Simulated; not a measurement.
A run. Input:

Input:
```yaml
crystal:
  lattice:
    - [1.54579, -4.70029, 0.0]
    - [1.54579, 4.70029, 0.0]
    - [0.0, 0.0, 3.87962]
  atoms:
    - { symbol: Al, position: [0.639, 0.361, 0.25] }
    - { symbol: Pd, position: [0.918, 0.082, 0.25] }
    - { symbol: Al, position: [0.361, 0.639, 0.75] }
    - { symbol: Pd, position: [0.082, 0.918, 0.75] }
kpoints:
  mp_grid: { grid: [11, 11, 9] }
basis: { xc_grid: 2 }
hamiltonian:
  xc: pbe
  pseudopotentials: { paw: { folder: ./paw }, kind: paw }
scf:
  occupations: { method: gaussian, width: 0.1 }
relax:
  f_tol: 0.02
  max_steps: 150
  cell: {}
output: { eigenvalues: true }
```

Output (shortened):

```
Pseudopotential: Al, paw, valence charge 3
Pseudopotential: Pd, paw, valence charge 18
Functional definition: PBE
Crystal: 4 atoms, lattice volume = 56.376 Å³
Basis set: ecut = 420 eV, 1103 PW (Γ), exchange–correlation on 72×72×54 points (8 copies of the dense FFT grid, shifted against one another)
Bands: 26, of which v1, the nominal top of the filled ones, is band 21 counted from 1 (20 counted from 0)
Symmetry: 8 space group operations
Space group: Cmcm (ITA 63), of the structure as read, at distance tolerance 3.8e-5 Å
k-points: 180 of 1089
SCF 1 converged in 8 iterations: F = -15022.646082 eV  dr2 = 2.69e-8
relax step   1: F+E_penalty+E_count = -15022.64608187 eV  Δ(F+E_penalty+E_count) = +0.000e0 eV  max|allowed force component| = 2.907e0 eV/Å  Δτ_max = 0.0000 Å  P = +22.817 GPa  Ω = 56.376 Å³  (8 SCF iters, dr2 threshold 1.00e-7 eV, accepted)
Crystal: 4 atoms, lattice volume = 60.486 Å³
Basis set: ecut = 420 eV, 1185 PW (Γ), exchange–correlation on 72×72×54 points (8 copies of the dense FFT grid, shifted against one another)
SCF 2 converged in 7 iterations: F = -15023.432430 eV  dr2 = 2.57e-8
relax step   2: F+E_penalty+E_count = -15023.43243028 eV  Δ(F+E_penalty+E_count) = -7.863e-1 eV  max|allowed force component| = 7.100e-1 eV/Å  Δτ_max = 0.0792 Å  P = +4.340 GPa  Ω = 60.486 Å³  energy of the carried Pulay correction = -1.394e-3 eV  (7 SCF …
Crystal: 4 atoms, lattice volume = 60.472 Å³
Basis set: ecut = 420 eV, 1183 PW (Γ), exchange–correlation on 72×72×54 points (8 copies of the dense FFT grid, shifted against one another)
SCF 3 converged in 6 iterations: F = -15023.629099 eV  dr2 = 2.94e-8
relax step   3: F+E_penalty+E_count = -15023.62909909 eV  Δ(F+E_penalty+E_count) = -1.967e-1 eV  max|allowed force component| = 1.211e-1 eV/Å  Δτ_max = 0.0226 Å  P = +1.617 GPa  Ω = 60.472 Å³  energy of the carried Pulay correction = -1.389e-3 eV  (6 SCF …
Crystal: 4 atoms, lattice volume = 60.010 Å³
Basis set: ecut = 420 eV, 1179 PW (Γ), exchange–correlation on 72×72×54 points (8 copies of the dense FFT grid, shifted against one another)
SCF 4 converged in 6 iterations: F = -15023.662434 eV  dr2 = 2.16e-7
relax step   4: F+E_penalty+E_count = -15023.66243382 eV  Δ(F+E_penalty+E_count) = -3.333e-2 eV  max|allowed force component| = 1.180e-2 eV/Å  Δτ_max = 0.0502 Å  P = +1.289 GPa  Ω = 60.010 Å³  energy of the carried Pulay correction = -1.237e-3 eV  (6 SCF …
Crystal: 4 atoms, lattice volume = 62.023 Å³
Basis set: ecut = 420 eV, 1211 PW (Γ), exchange–correlation on 72×72×54 points (8 copies of the dense FFT grid, shifted against one another)
SCF 5 converged in 6 iterations: F = -15023.656415 eV  dr2 = 3.84e-8
relax step   5: F+E_penalty+E_count = -15023.65641478 eV  Δ(F+E_penalty+E_count) = +6.019e-3 eV  max|allowed force component| = 8.253e-2 eV/Å  Δτ_max = 0.0146 Å  P = -2.587 GPa  Ω = 62.023 Å³  energy of the carried Pulay correction = -1.890e-3 eV  (6 SCF …
Crystal: 4 atoms, lattice volume = 60.572 Å³
Basis set: ecut = 420 eV, 1159 PW (Γ), exchange–correlation on 72×72×54 points (8 copies of the dense FFT grid, shifted against one another)
SCF 6 converged in 9 iterations: F = -15023.678302 eV  dr2 = 4.66e-12
relax step   6: F+E_penalty+E_count = -15023.67830199 eV  Δ(F+E_penalty+E_count) = -1.587e-2 eV  max|allowed force component| = 1.788e-2 eV/Å  Δτ_max = 0.0190 Å  P = +0.152 GPa  Ω = 60.572 Å³  energy of the carried Pulay correction = -1.422e-3 eV  (9 SCF iters, accepted)
Crystal: 4 atoms, lattice volume = 60.655 Å³
SCF 7 converged in 6 iterations: F = -15023.678417 eV  dr2 = 8.45e-10
relax step   7: F+E_penalty+E_count = -15023.67841654 eV  Δ(F+E_penalty+E_count) = -1.145e-4 eV  max|allowed force component| = 2.994e-3 eV/Å  Δτ_max = 0.0045 Å  P = -0.008 GPa  Ω = 60.655 Å³  energy of the carried Pulay correction = -1.449e-3 eV  (6 SCF …
Crystal: 4 atoms, lattice volume = 60.655 Å³
Basis set: ecut = 420 eV, 1159 PW (Γ), exchange–correlation on 72×72×60 points (8 copies of the dense FFT grid, shifted against one another)
SCF 8 converged in 6 iterations: F = -15023.682440 eV  dr2 = 1.14e-12
relax step   8: F+E_penalty+E_count = -15023.68244044 eV  Δ(F+E_penalty+E_count) = -4.024e-3 eV  max|allowed force component| = 3.511e-3 eV/Å  Δτ_max = 0.0000 Å  P = +0.114 GPa  Ω = 60.655 Å³  stress off target by 2.34e-1 GPa  SCF on the basis re-selected at …
Crystal: 4 atoms, lattice volume = 60.706 Å³
SCF 9 converged in 6 iterations: F = -15023.682500 eV  dr2 = 1.87e-10
relax step   9: F+E_penalty+E_count = -15023.68249960 eV  Δ(F+E_penalty+E_count) = -5.916e-5 eV  max|allowed force component| = 1.556e-3 eV/Å  Δτ_max = 0.0020 Å  P = -0.015 GPa  Ω = 60.706 Å³  energy of the carried Pulay correction = -1.422e-5 eV  (6 SCF …
Crystal: 4 atoms, lattice volume = 60.706 Å³
SCF 10 converged in 8 iterations: F = -15023.682516 eV  dr2 = 1.94e-14
relax step  10: F+E_penalty+E_count = -15023.68251561 eV  Δ(F+E_penalty+E_count) = -1.601e-5 eV  max|allowed force component| = 1.550e-3 eV/Å  Δτ_max = 0.0000 Å  P = -0.015 GPa  Ω = 60.706 Å³  stress off target by 3.51e-2 GPa  SCF on the basis re-selected at …
SCF converged after 8 iterations
Stability not checked: this state was not tested for a lower state beside it, because too few of the mixer's solves of this state at the end of the SCF gave a …
Free energy (F): -15023.682516 eV
Harris-Foulkes:  -15023.682516 eV  (|F-HF|=1.82e-12)
Internal energy: -15023.672698 eV  (E = F + TS)
E sigma→0 (E₀):  -15023.677607 eV
Entropy (-TS):   -0.009818 eV (-2.454 meV/atom)
Fermi energy:    14.276232 eV
--- Per-component energies (eV) ---
  E_band       = -450.897669
  E_kinetic    = 945.796661
  E_local      = -5484.769786  (includes V_loc(G=0)·N_el)
  E_nonlocal   = 757.723396
  E_hartree    = 2301.019900
  E_xc         = -354.954131
  E_vxc        = -412.180136  (∫ρ·V_xc dr)
  E_paw        = -8559.747045  (= ΣΔE_a)
  E_vpaw       = -859.508073  (= ΣTr[D̂ρ^β])
  E_aug_tail   = 0.000469  (compensation charges beyond the density's cutoff)
  E_ewald      = -4628.742161
  E_smearing   = -0.009818  (= −TS)
  E_closure    = 0.000000  (closes the sum)
  Σ components = -15023.682516   (vs F -15023.682516, Δ=0.00e0)
--- Forces (eV/Å), atoms counted from 1 ---
  atom   1  Al     0.00000000     0.00102308     0.00000000
  atom   2  Pd     0.00000000     0.00155048     0.00000000
  atom   3  Al     0.00000000    -0.00102308     0.00000000
  atom   4  Pd     0.00000000    -0.00155048     0.00000000
  max |Σ_I F_I| component: 0.00e0 eV/Å
--- Stress (GPa, compression-positive) ---
       -0.035134       0.000000       0.000000
        0.000000      -0.002462       0.000000
        0.000000       0.000000      -0.008306
  P = ⅓ Tr σ = -0.0153 GPa (-0.153 kbar)
--- Band table (eV; the first three rows and the last of 180) ---
  k-point 0: bands = ["-70.7496", "-70.7360", "-36.5611", "-36.4951", "-36.4675", "-36.4299", "-36.3753", "-36.3611", "4.3178", "7.3055", "9.2385", "9.4493", "9.6184", "10.1929", "11.4051", "11.6851", "11.7169", "11.9301", "11.9448", "12.4261", "12.4375", …
  k-point 1: bands = ["-70.7492", "-70.7365", "-36.5603", "-36.5012", "-36.4624", "-36.4299", "-36.3749", "-36.3615", "4.4282", "7.3392", "9.2512", "9.4633", "9.5896", "10.1513", "11.3792", "11.6480", "11.6760", "11.9120", "11.9626", "11.9991", "12.4273", …
  k-point 2: bands = ["-70.7480", "-70.7376", "-36.5579", "-36.5132", "-36.4531", "-36.4301", "-36.3736", "-36.3628", "4.7538", "7.3808", "9.2782", "9.3772", "9.6133", "10.0406", "11.0683", "11.3276", "11.5263", "11.6196", "12.0341", "12.0814", "12.4349", …
  k-point 179: bands = ["-70.7440", "-70.7416", "-36.5478", "-36.5386", "-36.4366", "-36.4327", "-36.3695", "-36.3669", "6.9220", "7.4666", "7.9281", "8.4905", "9.6937", "9.7217", "10.2551", "10.4963", "11.3680", "11.4157", "12.0531", "12.0769", "12.1544", …
--- Relaxed structure (8 steps of the walk, 7 accepted, 2 SCFs on fresh bases) ---
  F+E_penalty+E_count = -15023.68251561 eV   max|allowed force component| = 1.550e-3 eV/Å   (the final SCF, on the basis selected at the relaxed cell)
  cell:  # Å, volume = 60.7057 Å³
    - [1.4170562294653095, -5.0033584949384515, 0.0]
    - [1.4170562294653095, 5.0033584949384515, 0.0]
    - [0.0, -2.3416805626097414e-84, 4.281053167354741]
  atoms:
    - { symbol: Al, position: [0.6501072131001663, 0.3498927868998337, 0.24999999999999997] }
    - { symbol: Pd, position: [0.908558860730567, 0.09144113926943304, 0.24999999999999997] }
    - { symbol: Al, position: [0.3498927868998337, 0.6501072131001663, 0.75] }
    - { symbol: Pd, position: [0.09144113926943304, 0.908558860730567, 0.75] }
```

Cost: very roughly 4 core-minutes on shared cores.

The start of the workflow was typed in or built on a structure type; neither database checked (COD, Materials Project) lists it. Its standing as an ambient phase is unchecked. Symmetry was held in the PBE relaxation; whether a distortion lowers the energy is not shown. The run is not spin-polarised. Spin–orbit coupling is left out wherever it is not named.

Potentials: the earlier of the program's two PAW sets.

The program is a plane-wave DFT code.
